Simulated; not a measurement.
Input file for the unnamed code:

Unnamed-code input:
```yaml
crystal:
  lattice:
    - [4.0243866826, 0.0, 0.0]
    - [0.0, 4.0243866826, 0.0]
    - [0.0, 0.0, 4.0243866826]
  atoms:
    - { symbol: K, position: [0.5, 0.5, 0.5] }
    - { symbol: Ta, position: [0.0, 0.0, 0.0] }
    - { symbol: O, position: [0.0, 0.5, 0.0] }
    - { symbol: O, position: [0.5, 0.0, 0.0] }
    - { symbol: O, position: [0.0, 0.0, 0.5] }
kpoints:
  mp_grid: { grid: [7, 7, 7] }
  band_path:
    path:
      - [[0.0, 0.0, 0.0], [0.0, 0.5, 0.0], [0.5, 0.5, 0.0], [0.0, 0.0, 0.0], [0.5, 0.5, 0.5], [0.0, 0.5, 0.0]]  # Γ-X-M-Γ-R-X
      - [[0.5, 0.5, 0.5], [0.5, 0.5, 0.0]]  # R-M
      - [VBM, CBM]
    npoints: 18
basis: { xc_grid: 2 }
hamiltonian:
  xc: pbe
  pseudopotentials: { kind: paw }
scf:
  n_extra_bands: 10
  convergence: { dr2_threshold: 0.0000000001 }
  occupations: { method: fixed }
checkpoint: { write: static.run }
output:
  forces: true
  stress: true
  eigenvalues: true
  cutoff_correction: 700 eV
  dos:
    e_range: [-15.0, 12.0]
    de: 0.05
    nscf_kmesh: { grid: [11, 11, 11] }
    projected: { site_lists: { cell: [K, O, Ta] } }
```

Output (shortened):

```
Pseudopotentials: kind: paw
Pseudopotential: K, paw, valence charge 9
Pseudopotential: Ta, paw, valence charge 13
Pseudopotential: O, paw, valence charge 6
Functional definition: PBE
Crystal: 5 atoms, lattice volume = 65.178 Å³
Basis set: ecut = 420 eV, 1309 PW (Γ), exchange–correlation on 54×54×54 points (8 copies of the dense FFT grid, shifted against one another)
Bands: 30, of which v1, the nominal top of the filled ones, is band 20 counted from 1 (19 counted from 0)
Symmetry: 48 space group operations
Space group: Pm-3m (ITA 221), of the structure as read, at distance tolerance 4.0e-5 Å
k-points: 20 of 343
Initial wavefunctions: pseudopotential atomic-orbital guess
Eigensolver: davidson
Functional: x = pbe(κ = 0.804, μ = 0.2195149727645171), c = pbe(β = 0.06672455060314922)
SCF iter   1: F=—  HF=-13178.229738 eV  |F-HF|=—  |Δ(HF+E_count)|=         —  Δρ=1.01e-3  dr2=2.05e-4  ethr=1.77e-3  ⟨swp⟩=4.6  Hψ=2432  notcnv=0  defer=148
all-band conjugate gradients solve this SCF's bands
preconditioner: auto → Resta (q_TF=auto, 2.515 Å⁻¹)
SCF iter   2: F=—  HF=-13178.230344 eV  |F-HF|=—  |Δ(HF+E_count)|=   6.05e-4  Δρ=4.98e-4  dr2=4.94e-5  ethr=5.12e-7  ⟨swp⟩=2.0  Hψ=1207  notcnv=0  defer=153
SCF iter   3: F=—  HF=-13178.229452 eV  |F-HF|=—  |Δ(HF+E_count)|=   8.91e-4  Δρ=2.54e-4  dr2=1.43e-5  ethr=1.24e-7  ⟨swp⟩=2.1  Hψ=829  notcnv=0  defer=139
SCF iter   4: F=—  HF=-13178.229497 eV  |F-HF|=—  |Δ(HF+E_count)|=   4.53e-5  Δρ=3.09e-5  dr2=4.61e-7  ethr=3.57e-8  ⟨swp⟩=2.0  Hψ=801  notcnv=0  defer=98
SCF iter   5: F=—  HF=-13178.229498 eV  |F-HF|=—  |Δ(HF+E_count)|=   1.00e-6  Δρ=6.41e-6  dr2=2.60e-8  ethr=1.15e-9  ⟨swp⟩=2.4  Hψ=839  notcnv=0  defer=82
SCF iter   6: F=—  HF=-13178.229498 eV  |F-HF|=—  |Δ(HF+E_count)|=   9.10e-9  Δρ=1.89e-6  dr2=1.04e-9  ethr=6.49e-11  ⟨swp⟩=2.0  Hψ=733  notcnv=0  defer=82
SCF iter   7: F=-13178.229498 eV  HF=-13178.229498 eV  |F-HF|=4.55e-11  |Δ(HF+E_count)|=   1.20e-9  Δρ=3.61e-7  dr2=3.97e-11  ethr=1.00e-12  ⟨swp⟩=10.1  Hψ=3234  notcnv=0
SCF 1 converged in 7 iterations: F = -13178.229498 eV  dr2 = 3.97e-11
NSCF: frozen V_eff on 20 k-points
NSCF: frozen V_eff on 20 k-points
NSCF: frozen V_eff on 20 k-points
NSCF: frozen V_eff on 20 k-points
NSCF: frozen V_eff on 4 k-points
NSCF: frozen V_eff on 6 k-points
NSCF: frozen V_eff on 6 k-points
NSCF: frozen V_eff on 6 k-points
NSCF: frozen V_eff on 6 k-points
NSCF: frozen V_eff on 3 k-points
NSCF: frozen V_eff on 129 k-points
NSCF: frozen V_eff on 56 k-points
SCF converged after 7 iterations
Free energy (F): -13178.229498 eV
Harris-Foulkes:  -13178.229498 eV  (|F-HF|=4.55e-11)
Internal energy: -13178.229498 eV  (E = F + TS)
E sigma→0 (E₀):  -13178.229498 eV
Estimated correction to a cutoff of 700 eV: -0.018559 eV
Fermi energy:    8.366016 eV
--- Per-component energies (eV) ---
  E_band       = -266.629361
  E_kinetic    = 1143.462069
  E_local      = -2256.038944  (includes V_loc(G=0)·N_el)
  E_nonlocal   = 170.020010
  E_hartree    = 788.262889
  E_xc         = -575.381234
  E_vxc        = -651.892020  (∫ρ·V_xc dr)
  E_paw        = -9652.523263  (= ΣΔE_a)
  E_vpaw       = -248.713565  (= ΣTr[D̂ρ^β])
  E_aug_tail   = 0.007418  (compensation charges beyond the density's cutoff)
  E_ewald      = -2796.038445
  E_smearing   =  0.000000  (= −TS)
  E_closure    =  0.000000  (closes the sum)
  Σ components = -13178.229498   (vs F -13178.229498, Δ=0.00e0)
  [band-id]    e_kinetic+e_local+e_nonlocal+2·e_hartree+e_vxc+e_vpaw+e_augmentation_tail = -266.629254   (vs E_band -266.629361, Δ=1.08e-4)
--- Forces (eV/Å), atoms counted from 1 ---
  atom   1  K      0.00000000     0.00000000     0.00000000
  atom   2  Ta     0.00000000     0.00000000     0.00000000
  atom   3  O      0.00000000     0.00000000     0.00000000
  atom   4  O      0.00000000     0.00000000     0.00000000
  atom   5  O      0.00000000     0.00000000     0.00000000
  max |Σ_I F_I| component: 0.0 eV/Å
--- Stress (GPa, compression-positive) ---
        0.002110       0.000000       0.000000
        0.000000       0.002110       0.000000
        0.000000       0.000000       0.002110
  P = ⅓ Tr σ = 0.0021 GPa (0.021 kbar)
  The stress holds the Pulay correction. Without it, at fixed plane waves, as pw.x and ABINIT print it: P = -0.5407 GPa
  The stress includes an estimate of the error left by incomplete SCF convergence (largest component -0.0001 GPa).
--- Band table (eV; the first three rows and the last of 20) ---
  k-point 0: bands = ["-59.2284", "-25.7110", "-25.7110", "-25.7110", "-18.9088", "-9.0084", "-8.3244", "-8.3244", "-2.4511", "-2.4511", "-2.4511", "6.0056", "6.0056", "6.0056", "7.4110", "7.4110", "7.4110", "7.7997", "7.7997", "7.7997", "10.5823", "10.5823", "10.5823", "14.8438", "14.9292", "14.9292", "16.5020", "16.5020", "19.5315", "19.5315"]
  k-point 1: bands = ["-59.2283", "-25.7259", "-25.7104", "-25.7104", "-18.9043", "-8.9538", "-8.3205", "-8.2229", "-2.4445", "-2.4445", "-2.4274", "5.5209", "5.9886", "5.9886", "7.1149", "7.1149", "7.2840", "7.3250", "7.7082", "7.7082", "10.6089", "11.1673", "11.1673", "14.9384", "15.1387", "15.7679", "16.7451", "16.7859", "19.3904", "19.5772"]
  k-point 2: bands = ["-59.2282", "-25.7591", "-25.7090", "-25.7090", "-18.8943", "-8.9000", "-8.3116", "-7.8929", "-2.4296", "-2.4296", "-2.3736", "4.2608", "5.9547", "5.9547", "6.5578", "6.5578", "6.6839", "7.1412", "7.6327", "7.6327", "10.6700", "12.2964", "12.2964", "14.9548", "15.8160", "16.9471", "17.3173", "17.7888", "19.0871", "19.6147"]
  k-point 19: bands = ["-59.2275", "-25.7784", "-25.7783", "-25.7783", "-18.8607", "-7.5753", "-7.5192", "-7.5192", "-2.6578", "-2.6578", "-2.6203", "3.1502", "3.3130", "3.3130", "4.6060", "4.6849", "4.6849", "8.3154", "8.3154", "8.3660", "14.4432", "14.4983", "14.4983", "17.4720", "17.4720", "17.5046", "19.3294", "20.2370", "20.2370", "20.4107"]
  band table: 30 of 30 bands, residual norms ≤ 1.0e-3 eV
```

Cost: about 11 core-seconds (a rough figure) on shared cores.

Symmetry was held in the PBE relaxation. No spin polarisation was allowed. Scalar-relativistic: spin–orbit coupling is off unless named, which matters more the heavier the elements.

Potentials: the later of the program's two PAW sets.

The unnamed code is a plane-wave DFT program.
